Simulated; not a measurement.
Yb, P6/mmm layer, relaxed and computed with two functionals (plane waves, PAW).

```
functional  a (Å)
----------  -----
PBE           ___
r²SCAN+D4   3.753
```

Question: What belongs in the gaps?

Answer: 
- PBE, a (Å): 3.781

The 4f shell is in the valence, and the state reached may lie above the lowest one. Began spin-polarised and lost the moments: Yb, P6/mmm layer with PBE; Yb, P6/mmm layer with r²SCAN+D4. All cells were relaxed under the symmetry of their starts (and spin orders); stability against distortions was not tested throughout. No Hubbard U is applied. Scalar-relativistic: spin–orbit coupling is off unless named, which matters more the heavier the elements. Constructed layers (a layer type filled with these elements): Yb, P6/mmm layer; Yb, P6/mmm layer.

Potentials: the later of the program's two PAW sets.

The program is a plane-wave DFT code.
